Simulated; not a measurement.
According to plane-wave PAW PBE, TiSi$_{2}$ in the orthorhombic phase (Cmcm; Ti on 4c, Si on 4c, Si on 4c) relaxes to a = 3.546 Å, b = 13.564 Å, c = 3.579 Å. Against the elements it lies at -54 kJ/mol of atoms, with no fitted shifts.

Electronic character: metallic (no gap).

The bulk modulus is 126 GPa. The elastic constants imply a Debye temperature near 693 K. The highest mode at Γ lies at 453 cm⁻¹. Bader charges are Ti +1.16, Si -0.72 to -0.44 e.

The cell was relaxed with PBE under the symmetry of its start; of distortions, only those at the zone centre were tested. No spin polarisation was allowed. As this level gives no gap, shear constants depend on the k-mesh and smearing (Fermi–Dirac, 0.1 eV here). As this level gives no gap, phonon frequencies hold no LO–TO term and depend on the k-mesh and smearing (Fermi–Dirac, 0.1 eV here). The references are the lowest solids computed at this level, not always the standard phases.

Potentials: the later of the program's two PAW sets.
